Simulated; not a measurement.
YGe₂P₄:
```
CELL_PARAMETERS angstrom
      3.76843     0.00000     0.00000
     -1.88422     3.26356     0.00000
      0.00000     0.00000    46.00000
ATOMIC_POSITIONS crystal
  P  0.33333 0.66667 0.39101
  Ge 0.66667 0.33333 0.41329
  P  0.66667 0.33333 0.46343
  Y  0.00000 0.00000 0.50000
  P  0.33333 0.66667 0.53657
  Ge 0.33333 0.66667 0.58671
  P  0.66667 0.33333 0.60899
```
Free-standing layer in the xy plane with vacuum along z and no interaction between images.

Relaxed with PBE.

Task: Tabulate the total density of states from PBE (plane waves, PAW).

Result: States/eV per cell of 7 atoms, means over 0.25 eV bins, energy of the bin centre from the Fermi level.

```
E (eV)  total
------  -----
-7.90    0.00
-7.65    2.66
-7.40    3.14
-7.15    1.67
-6.90    1.30
-6.65    1.13
-6.40    1.05
-6.15    1.09
-5.90    2.14
-5.65    0.44
-5.40    0.51
-5.15    0.77
-4.90    0.10
-4.65    0.10
-4.40    1.03
-4.15    1.24
-3.90    4.61
-3.65    4.33
-3.40    4.62
-3.15    5.17
-2.90    4.28
-2.65    5.66
-2.40    4.47
-2.15    3.46
-1.90    3.91
-1.65    2.93
-1.40    7.22
-1.15    5.96
-0.90    7.00
-0.65    6.57
-0.40    1.86
-0.15    1.37
0.10     1.88
0.35     1.11
0.60     1.00
0.85     1.60
1.10     1.47
1.35     2.88
1.60     2.79
1.85     2.42
2.10     4.29
2.35     3.49
2.60     4.96
2.85     4.27
3.10     3.38
3.35     4.05
3.60     5.24
3.85     5.56
4.10     4.56
4.35     4.52
4.60     3.72
4.85     5.45
```

Space group P-3m1 (MA2Z4 (octahedral core, outer Z over the far inner Z)-type). The layer was typed in or built on a layer type; whether it exists free-standing was not checked. The cell was relaxed with PBE under the symmetry of its start; its stability against distortions is not shown here. The workflow began spin-polarised and lost its moments. The cell computed holds one Y atom, so antiferromagnetic order between Y atoms was not within reach. Scalar-relativistic: spin–orbit coupling is off unless named, which matters more the heavier the elements.

Potentials: the later of the program's two PAW sets.
